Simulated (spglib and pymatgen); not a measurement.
NiPt₃: a form to analyse

This cell was written in a non-standard basis with a shifted origin.

```
NiPt3
1.0
    3.85504    -3.85504     3.85504
    3.85504     0.00000     3.85504
    0.00000     3.85504     3.85504
Ni Pt
1 3
Direct
  0.03717   0.25527   0.82387
  0.03717   0.25527   0.32387
  0.03717   0.75527   0.82387
  0.03717   0.75527   0.32387
```

### Question
Find the space group, the conventional cell and the occupied Wyckoff positions.

### Answer
Cubic, point group m-3m, Pearson symbol cP4, Cu3Au type structure; the primitive cell holds 4 atoms. Sites, in one of the equivalent choices of origin:

Space group Pm-3m (No. 221); a = 3.855 Å, b = 3.855 Å, c = 3.855 Å, α = 90.00°, β = 90.00°, γ = 90.00°

```json
[
 {"atom": "Ni", "site": "1a", "symmetry": "m-3m", "x": "0.0000", "y": "0.0000", "z": "0.0000"},
 {"atom": "Pt", "site": "3c", "symmetry": "4/mm.m", "x": "0.0000", "y": "0.5000", "z": "0.5000"}
]
```

Structure: Materials Project mp-1186117, relaxed with DFT. (spglib and pymatgen; tolerance 0.01 Å.)
